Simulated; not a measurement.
CdIn$_{2}$O$_{4}$:
```
CELL_PARAMETERS angstrom
      0.00000     4.60048     4.60048
      4.60048     0.00000     4.60048
      4.60048     4.60048     0.00000
ATOMIC_POSITIONS crystal
  In 0.62500 0.62500 0.62500
  In 0.12500 0.62500 0.62500
  In 0.62500 0.12500 0.62500
  In 0.62500 0.62500 0.12500
  Cd 0.25000 0.25000 0.25000
  Cd 0.00000 0.00000 0.00000
  O  0.86188 0.86188 0.86188
  O  0.41437 0.86188 0.86188
  O  0.86188 0.41437 0.86188
  O  0.86188 0.86188 0.41437
  O  0.38812 0.38812 0.38812
  O  0.83563 0.38812 0.38812
  O  0.38812 0.83563 0.38812
  O  0.38812 0.38812 0.83563
```

Relaxed with r²SCAN. Special points in fractions of this cell's reciprocal vectors: Γ (0.000, 0.000, 0.000); X (0.500, 0.000, 0.500); U (0.625, 0.250, 0.625); K (0.375, 0.375, 0.750); L (0.500, 0.500, 0.500); W (0.500, 0.250, 0.750).

**Question.** List the band energies nearest the valence-band maximum at these points for r²SCAN in a plane-wave PAW code.

**Answer.** In eV from the valence-band maximum; about four levels below and three above (degenerate sets whole), none deeper than 8.9 eV; points with the same levels are listed once.

```
k                          below                     above
-  -----------------------------  ------------------------
Γ  -0.10 -0.10 -0.10 -0.07 -0.07  1.57 5.80 6.38 6.38 6.38
X        -0.19 -0.19 -0.08 -0.08       5.07 5.07 6.67 6.67
U        -0.48 -0.36 -0.20 -0.01            5.25 5.29 5.46
L          -0.29 -0.29 0.00 0.00            4.30 4.42 6.58
W        -0.54 -0.54 -0.13 -0.13       5.45 5.45 5.74 5.74
```

Space group Fd-3m (spinel). The cell was relaxed with r²SCAN under the symmetry of its start. Scalar-relativistic: spin–orbit coupling is off unless named, which matters more the heavier the elements.

Potentials: the later of the program's two PAW sets.
